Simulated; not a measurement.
BP in space group Pm-3n (No. 223; B on 6d, P on 6c) at seven volumes, plane-wave PAW PBE, scaled uniformly. One row is withheld.

| V (Å³/atom) | P (GPa) | gap on the k-mesh (eV) |
|---|---|---|
| 13.271 | 13.82 | 0.47 |
| 13.709 | 8.53 | 0.53 |
| 14.146 | ? | ? |
| 14.584 | 0.00 | 0.63 |
| 15.021 | -3.43 | 0.68 |
| 15.459 | -6.40 | 0.72 |
| 15.896 | -8.97 | 0.76 |

Task: Fit the shown pressures and predict the withheld one.

Result: P = (3/2)B₀(x^(7/2) − x^(5/2))[1 + (3/4)(B′ − 4)(x − 1)] with x = (V₀/V)^(2/3). Least squares on the six rows gives V₀ = 14.584 Å³/atom, B₀ = 123 GPa, B′ = 3.78. At V = 14.146, x = 1.0205 and P = 3.97 GPa. The run itself gave 3.96 GPa.

Task: Do the same for the gap.

Result: A parabola in y = ln(V/V₀) gives E_g = 0.63 + (1.6)y + (-1)y² eV; at y = -0.0305 that is 0.58 eV. The run gave 0.58 eV.

The start of the workflow was typed in or built on a structure type; neither database checked (COD, Materials Project) lists it. It is not the phase usual at ambient conditions (space group No. 216). The cell was relaxed with PBE under the symmetry of its start; whether a distortion lowers the energy is not shown.

Potentials: the earlier of the program's two PAW sets.
